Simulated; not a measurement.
Given:

TePb:
```
CELL_PARAMETERS angstrom
      5.53889     0.00000     0.00000
     -2.76945     4.79682     0.00000
      0.00000     0.00000     6.60840
ATOMIC_POSITIONS crystal
  Pb 0.66667 0.33333 0.06245
  Pb 0.33333 0.66667 0.56245
  Te 0.66667 0.33333 0.56275
  Te 0.33333 0.66667 0.06275
```

This is the PBE-relaxed structure.

**Question.** All from plane-wave PAW PBE, unless another level is named. Give the formation energy from the elements (no fitted shifts).

**Answer.** -0.32 eV/atom.

**Question.** Give the band gap.

**Answer.** 1.16 eV (direct).

**Question.** Predict the valence-band maximum.

**Answer.** at H.

**Question.** Give the weight of the conduction-edge state by species (Voronoi cells).

**Answer.** Pb 72 %, Te 28 %.

Space group P6_3/mmc. The cell is a constructed one: a structure type filled with these elements; neither database checked (COD, Materials Project) lists it. It is not the phase usual at ambient conditions (space group No. 225). The PBE relaxation kept the symmetry of its start; its stability against distortions is not shown here. The references are the lowest solids computed at this level, not always the standard phases. Spin–orbit coupling is left out wherever it is not named.

Potentials: the later of the program's two PAW sets.
